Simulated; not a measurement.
A run. Input:

Input:
```yaml
crystal:
  lattice:
    - [0.0, 2.3453914863, 2.3453914863]
    - [2.3453914863, 0.0, 2.3453914863]
    - [2.3453914863, 2.3453914863, 0.0]
  atoms:
    - { symbol: Cd, position: [0.0, 0.0, 0.0] }
    - { symbol: O, position: [0.5, 0.5, 0.5] }
kpoints:
  mp_grid: { grid: [31, 31, 31] }
hamiltonian:
  xc: pbesol
  pseudopotentials: { paw: { folder: ./paw }, kind: paw }
scf:
  occupations: { method: fermi_dirac, width: 0.1 }
elastic: { mode: relaxed_ion, stencil: two_point, amplitude: 0.005, f_tol: 0.0005 }
```

Output (shortened):

```
Pseudopotential: Cd, paw, valence charge 20
Pseudopotential: O, paw, valence charge 6
Functional definition: PBEsol
Crystal: 2 atoms, lattice volume = 25.803 Å³
Basis set: ecut = 420 eV, 531 PW (Γ), exchange–correlation on 48×48×48 points (8 copies of the dense FFT grid, shifted against one another)
Bands: 17, of which v1, the nominal top of the filled ones, is band 13 counted from 1 (12 counted from 0)
Symmetry: 48 space group operations
Space group: Fm-3m (ITA 225), of the structure as read, at distance tolerance 3.0e-5 Å
k-points: 816 of 29791
SCF iter   1: F=—  HF=-8745.033819 eV  |F-HF|=—  |Δ(HF+E_count)|=         —  Δρ=9.72e-2  dr2=1.79e0  ethr=3.10e-3  ⟨swp⟩=4.2  Hψ=59582  notcnv=0
preconditioner: auto → Kerker (q_TF=auto, 2.732 Å⁻¹)
SCF iter   2: F=—  HF=-8744.560084 eV  |F-HF|=—  |Δ(HF+E_count)|=   4.74e-1  Δρ=2.75e-2  dr2=1.40e-1  ethr=3.10e-3  ⟨swp⟩=2.8  Hψ=32434  notcnv=0
SCF iter   3: F=—  HF=-8744.556360 eV  |F-HF|=—  |Δ(HF+E_count)|=   3.72e-3  Δρ=1.40e-2  dr2=3.62e-2  ethr=5.39e-4  ⟨swp⟩=2.1  Hψ=22901  notcnv=0
SCF iter   4: F=—  HF=-8744.555716 eV  |F-HF|=—  |Δ(HF+E_count)|=   6.44e-4  Δρ=2.62e-3  dr2=2.01e-3  ethr=1.39e-4  ⟨swp⟩=2.4  Hψ=20967  notcnv=0
SCF iter   5: F=—  HF=-8744.555945 eV  |F-HF|=—  |Δ(HF+E_count)|=   2.29e-4  Δρ=1.23e-3  dr2=2.29e-4  ethr=7.74e-6  ⟨swp⟩=2.0  Hψ=20441  notcnv=0
SCF iter   6: F=—  HF=-8744.556065 eV  |F-HF|=—  |Δ(HF+E_count)|=   1.20e-4  Δρ=2.61e-4  dr2=1.31e-5  ethr=8.79e-7  ⟨swp⟩=2.7  Hψ=23445  notcnv=0
SCF iter   7: F=—  HF=-8744.556073 eV  |F-HF|=—  |Δ(HF+E_count)|=   8.39e-6  Δρ=5.89e-5  dr2=6.89e-7  ethr=5.05e-8  ⟨swp⟩=2.0  Hψ=21226  notcnv=0
SCF iter   8: F=—  HF=-8744.556082 eV  |F-HF|=—  |Δ(HF+E_count)|=   8.73e-6  Δρ=7.27e-6  dr2=8.96e-9  ethr=2.65e-9  ⟨swp⟩=2.0  Hψ=20235  notcnv=0
SCF iter  11: F=-8744.556082 eV  HF=-8744.556082 eV  |F-HF|=0.00e0  |Δ(HF+E_count)|=  3.64e-12  Δρ=8.12e-9  dr2=6.05e-15  ethr=1.00e-12  ⟨swp⟩=4.0  Hψ=45387  notcnv=0
SCF 1 converged in 11 iterations: F = -8744.556082 eV  dr2 = 6.05e-15
Crystal: 2 atoms, lattice volume = 25.674 Å³
Symmetry: 16 space group operations
k-points: 2176 of 29791
iter 1 solved again at ethr=2.34e-7 eV; its pass at ethr=3.10e-3 eV (dr2=6.10e-5 eV) is discarded
SCF iter   1: F=—  HF=-8744.555621 eV  |F-HF|=—  |Δ(HF+E_count)|=         —  Δρ=5.05e-4  dr2=3.26e-5  ethr=2.34e-7  ⟨swp⟩=2.0  Hψ=207628  notcnv=0
preconditioner: auto → Kerker (q_TF=auto, 2.734 Å⁻¹)
SCF iter   2: F=—  HF=-8744.555617 eV  |F-HF|=—  |Δ(HF+E_count)|=   3.83e-6  Δρ=2.39e-4  dr2=7.42e-6  ethr=1.25e-7  ⟨swp⟩=2.5  Hψ=57728  notcnv=0
SCF iter   3: F=—  HF=-8744.555603 eV  |F-HF|=—  |Δ(HF+E_count)|=   1.44e-5  Δρ=7.95e-5  dr2=1.29e-6  ethr=2.85e-8  ⟨swp⟩=2.0  Hψ=54888  notcnv=0
SCF iter   4: F=—  HF=-8744.555615 eV  |F-HF|=—  |Δ(HF+E_count)|=   1.26e-5  Δρ=2.43e-5  dr2=1.38e-7  ethr=4.97e-9  ⟨swp⟩=2.3  Hψ=54828  notcnv=0
SCF iter   5: F=—  HF=-8744.555615 eV  |F-HF|=—  |Δ(HF+E_count)|=   3.17e-8  Δρ=9.61e-6  dr2=1.67e-8  ethr=5.33e-10  ⟨swp⟩=2.0  Hψ=51125  notcnv=0
SCF iter   6: F=—  HF=-8744.555615 eV  |F-HF|=—  |Δ(HF+E_count)|=   1.87e-9  Δρ=2.10e-6  dr2=6.20e-10  ethr=6.41e-11  ⟨swp⟩=2.0  Hψ=62662  notcnv=0
SCF iter   7: F=—  HF=-8744.555615 eV  |F-HF|=—  |Δ(HF+E_count)|=  7.28e-10  Δρ=3.02e-7  dr2=1.34e-11  ethr=2.39e-12  ⟨swp⟩=2.0  Hψ=52677  notcnv=0
SCF iter   8: F=—  HF=-8744.555615 eV  |F-HF|=—  |Δ(HF+E_count)|=  1.09e-11  Δρ=5.44e-8  dr2=3.42e-13  ethr=5.16e-14 (applied; sched 1.00e-12)  ⟨swp⟩=2.0  Hψ=54129  notcnv=0
SCF iter   9: F=-8744.555615 eV  HF=-8744.555615 eV  |F-HF|=0.00e0  |Δ(HF+E_count)|=    0.00e0  Δρ=5.95e-9  dr2=6.10e-15  ethr=1.00e-12  ⟨swp⟩=3.4  Hψ=103316  notcnv=0
SCF 2 converged in 9 iterations: F = -8744.555615 eV  dr2 = 6.10e-15
Crystal: 2 atoms, lattice volume = 25.932 Å³
iter 1 solved again at ethr=4.62e-10 eV; its pass at ethr=3.10e-3 eV (dr2=1.20e-7 eV) is discarded
SCF iter   1: F=—  HF=-8744.555696 eV  |F-HF|=—  |Δ(HF+E_count)|=         —  Δρ=2.79e-5  dr2=1.60e-7  ethr=4.62e-10  ⟨swp⟩=2.9  Hψ=207514  notcnv=0
preconditioner: auto → Kerker (q_TF=auto, 2.729 Å⁻¹)
SCF iter   2: F=—  HF=-8744.555696 eV  |F-HF|=—  |Δ(HF+E_count)|=   6.14e-8  Δρ=4.35e-6  dr2=2.75e-9  ethr=4.62e-10  ⟨swp⟩=2.0  Hψ=56454  notcnv=0
SCF iter   3: F=—  HF=-8744.555696 eV  |F-HF|=—  |Δ(HF+E_count)|=  2.29e-10  Δρ=2.58e-6  dr2=9.76e-10  ethr=1.06e-11  ⟨swp⟩=1.0  Hψ=36992  notcnv=0
SCF iter   4: F=—  HF=-8744.555696 eV  |F-HF|=—  |Δ(HF+E_count)|=  6.37e-11  Δρ=4.36e-7  dr2=5.33e-11  ethr=3.75e-12  ⟨swp⟩=2.0  Hψ=61343  notcnv=0
SCF iter   5: F=—  HF=-8744.555696 eV  |F-HF|=—  |Δ(HF+E_count)|=  1.82e-12  Δρ=1.82e-7  dr2=7.17e-12  ethr=2.05e-13 (applied; sched 1.00e-12)  ⟨swp⟩=2.6  Hψ=62241  notcnv=0
SCF iter   6: F=—  HF=-8744.555696 eV  |F-HF|=—  |Δ(HF+E_count)|=  1.82e-12  Δρ=3.84e-8  dr2=2.72e-13  ethr=2.76e-14 (applied; sched 1.00e-12)  ⟨swp⟩=2.5  Hψ=63269  notcnv=0
SCF iter   7: F=-8744.555696 eV  HF=-8744.555696 eV  |F-HF|=3.64e-12  |Δ(HF+E_count)|=  5.46e-12  Δρ=6.58e-9  dr2=6.13e-15  ethr=1.00e-12  ⟨swp⟩=3.6  Hψ=103850  notcnv=0
SCF 3 converged in 7 iterations: F = -8744.555696 eV  dr2 = 6.13e-15
Crystal: 2 atoms, lattice volume = 25.803 Å³
Symmetry: 8 space group operations
k-points: 4096 of 29791
iter 1 solved again at ethr=2.76e-8 eV; its pass at ethr=3.10e-3 eV (dr2=7.18e-6 eV) is discarded
SCF iter   1: F=—  HF=-8744.555980 eV  |F-HF|=—  |Δ(HF+E_count)|=         —  Δρ=2.96e-4  dr2=7.97e-6  ethr=2.76e-8  ⟨swp⟩=2.7  Hψ=395463  notcnv=0
preconditioner: auto → Kerker (q_TF=auto, 2.732 Å⁻¹)
SCF iter   2: F=—  HF=-8744.555985 eV  |F-HF|=—  |Δ(HF+E_count)|=   5.81e-6  Δρ=1.69e-4  dr2=3.26e-6  ethr=2.76e-8  ⟨swp⟩=1.0  Hψ=69632  notcnv=0
SCF iter   3: F=—  HF=-8744.555978 eV  |F-HF|=—  |Δ(HF+E_count)|=   7.71e-6  Δρ=2.69e-5  dr2=2.09e-7  ethr=1.25e-8  ⟨swp⟩=1.3  Hψ=71024  notcnv=0
SCF iter   4: F=—  HF=-8744.555987 eV  |F-HF|=—  |Δ(HF+E_count)|=   9.13e-6  Δρ=5.98e-6  dr2=9.42e-9  ethr=8.06e-10  ⟨swp⟩=2.0  Hψ=101485  notcnv=0
SCF iter   5: F=—  HF=-8744.555987 eV  |F-HF|=—  |Δ(HF+E_count)|=   1.75e-9  Δρ=4.15e-6  dr2=3.18e-9  ethr=3.62e-11  ⟨swp⟩=2.0  Hψ=106511  notcnv=0
SCF iter   6: F=—  HF=-8744.555987 eV  |F-HF|=—  |Δ(HF+E_count)|=  7.77e-10  Δρ=7.40e-7  dr2=6.86e-11  ethr=1.22e-11  ⟨swp⟩=2.0  Hψ=105131  notcnv=0
SCF iter   7: F=—  HF=-8744.555987 eV  |F-HF|=—  |Δ(HF+E_count)|=  2.18e-11  Δρ=1.62e-7  dr2=3.21e-12  ethr=2.64e-13 (applied; sched 1.00e-12)  ⟨swp⟩=2.7  Hψ=106829  notcnv=0
SCF iter   8: F=—  HF=-8744.555987 eV  |F-HF|=—  |Δ(HF+E_count)|=    0.00e0  Δρ=5.01e-8  dr2=3.53e-13  ethr=1.23e-14 (applied; sched 1.00e-12)  ⟨swp⟩=2.0  Hψ=115269  notcnv=0
SCF iter   9: F=-8744.555987 eV  HF=-8744.555987 eV  |F-HF|=0.00e0  |Δ(HF+E_count)|=  3.64e-12  Δρ=8.88e-9  dr2=6.73e-15  ethr=1.00e-12  ⟨swp⟩=4.0  Hψ=218748  notcnv=0
SCF 4 converged in 9 iterations: F = -8744.555987 eV  dr2 = 6.73e-15
Crystal: 2 atoms, lattice volume = 25.803 Å³
iter 1 solved again at ethr=4.32e-11 eV; its pass at ethr=3.10e-3 eV (dr2=1.12e-8 eV) is discarded
SCF iter   1: F=—  HF=-8744.555987 eV  |F-HF|=—  |Δ(HF+E_count)|=         —  Δρ=6.60e-6  dr2=7.95e-9  ethr=4.32e-11  ⟨swp⟩=2.8  Hψ=397362  notcnv=0
preconditioner: auto → Kerker (q_TF=auto, 2.732 Å⁻¹)
SCF iter   2: F=—  HF=-8744.555987 eV  |F-HF|=—  |Δ(HF+E_count)|=   1.27e-8  Δρ=2.47e-6  dr2=9.68e-10  ethr=3.06e-11  ⟨swp⟩=2.3  Hψ=100856  notcnv=0
SCF iter   3: F=—  HF=-8744.555987 eV  |F-HF|=—  |Δ(HF+E_count)|=  9.82e-11  Δρ=1.12e-6  dr2=2.37e-10  ethr=3.72e-12  ⟨swp⟩=1.1  Hψ=71283  notcnv=0
SCF iter   4: F=—  HF=-8744.555987 eV  |F-HF|=—  |Δ(HF+E_count)|=  2.18e-11  Δρ=2.49e-7  dr2=1.61e-11  ethr=9.12e-13 (applied; sched 1.00e-12)  ⟨swp⟩=1.0  Hψ=69824  notcnv=0
SCF iter   5: F=—  HF=-8744.555987 eV  |F-HF|=—  |Δ(HF+E_count)|=    0.00e0  Δρ=1.20e-7  dr2=2.60e-12  ethr=6.18e-14 (applied; sched 1.00e-12)  ⟨swp⟩=2.2  Hψ=99978  notcnv=0
SCF iter   6: F=-8744.555987 eV  HF=-8744.555987 eV  |F-HF|=3.64e-12  |Δ(HF+E_count)|=  5.46e-12  Δρ=1.93e-8  dr2=5.25e-14  ethr=1.00e-12  ⟨swp⟩=2.7  Hψ=250991  notcnv=0
SCF 5 converged in 6 iterations: F = -8744.555987 eV  dr2 = 5.25e-14
SCF converged after 11 iterations
Free energy (F): -8744.556082 eV
Harris-Foulkes:  -8744.556082 eV  (|F-HF|=0.00e0)
Internal energy: -8744.552572 eV  (E = F + TS)
E sigma→0 (E₀):  -8744.554327 eV
Entropy (-TS):   -0.003510 eV (-1.755 meV/atom)
Fermi energy:    12.901493 eV
--- Per-component energies (eV) ---
  E_band       = -352.750509
  E_kinetic    = 607.757394
  E_local      = -3044.234907  (includes V_loc(G=0)·N_el)
  E_nonlocal   = 178.116952
  E_hartree    = 1396.642329
  E_xc         = -225.873447
  E_vxc        = -286.022925  (∫ρ·V_xc dr)
  E_paw        = -4187.671896  (= ΣΔE_a)
  E_vpaw       = -601.652832  (= ΣTr[D̂ρ^β])
  E_aug_tail   = 0.001151  (compensation charges beyond the density's cutoff)
  E_ewald      = -3469.667396
  E_core_change = 0.377249  (= ΣΔE_core)
  E_smearing   = -0.003510  (= −TS)
  E_closure    = 0.000000  (closes the sum)
  Σ components = -8744.556082   (vs F -8744.556082, Δ=0.00e0)
  [band-id]    e_kinetic+e_local+e_nonlocal+2·e_hartree+e_vxc+e_vpaw+e_augmentation_tail = -352.750509   (vs E_band -352.750509, Δ=-2.66e-7)
--- Forces (eV/Å), atoms counted from 1 ---
  atom   1  Cd     0.00000000     0.00000000     0.00000000
  atom   2  O      0.00000000     0.00000000     0.00000000
  max |Σ_I F_I| component: 0.0 eV/Å
--- Stress (GPa, compression-positive) ---
        0.039238       0.000000       0.000000
        0.000000       0.039238       0.000000
        0.000000       0.000000       0.039238
  P = ⅓ Tr σ = 0.0392 GPa (0.392 kbar)
--- Band table (eV; the first three rows and the last of 816) ---
  k-point 0: bands = ["-87.6422", "-48.7556", "-48.7556", "-48.7556", "-4.7332", "5.9572", "5.9572", "5.9572", "6.2640", "6.2640", "11.2082", "11.2082", "11.2082", "12.1178", "26.9238", "29.5458", "29.5458"]
  k-point 1: bands = ["-87.6422", "-48.7558", "-48.7556", "-48.7556", "-4.7256", "5.9529", "5.9600", "5.9600", "6.2550", "6.2550", "11.0366", "11.2242", "11.2242", "12.3046", "26.8225", "29.3083", "29.4415"]
  k-point 2: bands = ["-87.6422", "-48.7563", "-48.7557", "-48.7557", "-4.7030", "5.9397", "5.9672", "5.9672", "6.2299", "6.2299", "10.7046", "11.2712", "11.2712", "12.6823", "26.5076", "28.9681", "29.1589"]
  k-point 815: bands = ["-87.6408", "-48.7675", "-48.7671", "-48.7625", "-3.9532", "5.7223", "5.7938", "5.8320", "6.6704", "6.8743", "9.5190", "9.5968", "10.7349", "18.5868", "21.3879", "21.4227", "23.3403"]
--- Elastic constants: 2 strain directions × 2 members + reference (group order 48) ---
  dense FFT box of the reference and of every strained cell: 24×24×24
  strains applied: 11, 23; error gains: componentwise 1.00 (the most a stress slope's error grows in a printed constant), spectral 1.73 (1 for all six strains …
  C = ∂σ_k/∂η_j (tension-positive GPa; Voigt order 11 22 33 23 13 12):
       212.832    111.404    111.404      0.000      0.000      0.000
       111.404    212.832    111.404      0.000      0.000      0.000
       111.404    111.404    212.832      0.000      0.000      0.000
         0.000      0.000      0.000     47.008      0.000      0.000
         0.000      0.000      0.000      0.000     47.008      0.000
         0.000      0.000      0.000      0.000      0.000     47.008
  reference stress σ⁰ (GPa):     -0.039     -0.039     -0.039      0.000      0.000      0.000
  C* (energy form; C + prestress term) asymmetry max|C*_kj − C*_jk| = 1.421e-14 GPa — a small one proves nothing (zero by symmetry where the batch's group is …
  moduli (Voigt/Reuss/Hill, GPa): K = 145.21/145.21/145.21   G = 48.49/48.42/48.46   E = 130.82   ν = 0.350
  mechanically stable: yes (min eigenvalue of sym C = 47.01 GPa)
  where every solve meets its electron count the energy-path curvature estimates C_jj along a normal strain and C_jj − ¼(σ⁰_aa + σ⁰_bb) along a shear (ab), of …
  strain η (Voigt 11):  stress-route row diagonal C_11 = 212.83 GPa, energy-path curvature d²(F+E_count+ΔE)/dδ²/Ω₀ = 212.79 GPa
         δ    σ_11 (GPa)             F (eV)   n_scf  n_hpsi   n_pw
    -5.000e-3      -1.1357       -8744.5556152       9  725095    531   relax 0 steps, max|allowed force component| 0.0 eV/Å
     5.000e-3       0.9926       -8744.5556958       7  617777    532   relax 0 steps, max|allowed force component| 0.0 eV/Å
  strain η (Voigt 23):  stress-route row diagonal C_44 = 47.01 GPa, energy-path curvature d²(F+E_count+ΔE)/dδ²/Ω₀ = 47.04 GPa
         δ    σ_23 (GPa)             F (eV)   n_scf  n_hpsi   n_pw
    -5.000e-3      -0.2350       -8744.5559868       9  1339264    531   relax 0 steps, max|allowed force component| 0.0 eV/Å
     5.000e-3       0.2350       -8744.5559868       6  1039454    531   relax 0 steps, max|allowed force component| 0.0 eV/Å
```

Cost: very roughly 6 core-minutes on shared cores.

The cell was relaxed with PBEsol under the symmetry of its start. As this level gives no gap, shear constants depend on the k-mesh and smearing (Fermi–Dirac, 0.1 eV here). Spin–orbit coupling is left out wherever it is not named.

Potentials: the earlier of the program's two PAW sets. The files were generated under PBE; for other functionals the program regenerates the frozen cores, and for LDA and PBEsol the local potential too.

The program is a plane-wave DFT code.
